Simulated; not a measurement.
PbI2 (space group R-3m)

```yaml
crystal:
  lattice:
    - [2.28061, 1.31671, 7.09477]
    - [-2.28061, 1.31671, 7.09477]
    - [0.00000, -2.63342, 7.09477]
  atoms:
    - { symbol: Pb, position: [0.00000, 0.00000, 0.00000] }
    - { symbol: I, position: [0.75501, 0.75501, 0.75501] }
    - { symbol: I, position: [0.24499, 0.24499, 0.24499] }
```

This relaxed cell (volume V₀) is scaled evenly in all directions, its shape held. The atoms relax within the cell's symmetry.

Method: r2SCAN+rVV10 (plane waves to 500 eV, PAW, scalar-relativistic). k mesh 9×9×9 (Γ-centred), Fermi-Dirac smearing 0.05 eV. Energies are smeared free energies. Stress and pressure are positive under compression. With the shape held, the modulus is that of even scaling; a crystal free to change shape is softer. PbI2 was relaxed with its symmetry unable to fall. Spin-orbit coupling is left out, though I and Pb are heavy. The zero of ΔE is the relaxed starting cell.

| V (Å³/atom) | ΔE (meV/atom) |
|---|---|
| 38.349 | 25.2 |
| 39.201 | 15.2 |
| 40.053 | 8.0 |
| 40.905 | 3.3 |
| 41.758 | 0.8 |
| 42.610 | 0.0 |
| 43.462 | 0.7 |
| 44.314 | withheld |
| 45.166 | 5.9 |
| 46.019 | 9.9 |
| 46.871 | 14.8 |

**Question.** Fit a third-order Birch-Murnaghan form (E₀, V₀, B₀, B₀′ free) to the given rows and predict ΔE at V = 44.314.

**Answer.** Least squares on the 10 given rows: ΔE = E₀ + (9V₀B₀/16)·y²·[2 + (B₀′ − 4)y], y = (V₀/V)^(2/3) − 1, with V₀ = 42.598 Å³/atom, B₀ = 14.38 GPa (160.2 GPa = 1 eV/Å³; the term in eV is multiplied by 1000), B₀′ = 7.14, E₀ = -0.03 meV/atom; root-mean-square residual 0.03 meV/atom. At 44.314 the fit gives 2.8 meV/atom; the calculation gives 2.8 meV/atom, the same to the digits shown. For the pressure the fit gives -0.49 GPa against the computed -0.49 GPa.

(Under strain, the slope of the energy per volume gives the stress and its curvature an elastic modulus.)
